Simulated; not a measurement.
Quadrupolar parameters in Ru under strain

The cell is a structure deposited in the COD, relaxed with PBE at fixed cell and then changed (z compressed by 2 %, ions relaxed).

```
Ru
1.0
     2.70580    0.00000    0.00000
    -1.35290    2.34329    0.00000
     0.00000    0.00000    4.19626
Ru
2
Direct
  0.33333 0.66667 0.25000
  0.66667 0.33333 0.75000
```

Atom numbers follow the list; atoms alike are taken as one site, whose name carries the number of the first.

The numbers come from a DFT calculation (PBE, plane waves and PAW, scalar-relativistic, 420 eV cutoff, Γ-centred 20×20×11 k-points, Fermi–Dirac smearing 0.05 eV).

C_Q = eQV_zz/h, which is 24.18 MHz for Q = 1 b and V_zz = 10²¹ V/m²; η = (V_xx − V_yy)/V_zz.

⁹⁹Ru: I = 5/2, Q = 79.00 mb. Quadrupole moments are those of Pyykkö's year-2017 table.

```tsv
site	atoms (order as listed)	first shell	V_zz (10²¹ V/m²)	η	C_Q (MHz)
Ru	1, 2	12 Ru at 2.62–2.71 Å	-1.83	0.00	-3.51
```

An axis of threefold or higher order runs through Ru, so V_zz lies along it and η is zero.

The run finds no gap above 0.1 eV (a metal, or nearly one), so the gradients can move by 10 % or more with the k-mesh. Without spin–orbit coupling (the program notes it for Ru) the gradients can shift by some per cent, and by up to a factor of two, as the program warns. With these PAW files V_zz is typically within 2 to 3 % of all-electron values, but misses above 10 % occur on Ru. At this changed cell the PBE pressure is 12 GPa.

The relaxation (1 step) took 4.7 s of wall time (4.7 s of CPU time) and 0.51 GiB at its peak, on 1 thread of Intel Xeon 6975P-C (Granite Rapids) (x86_64; 16 cores open to the job, memory cap 3.0 GiB, no GPU), a shared host with a load of 0.1 a core.
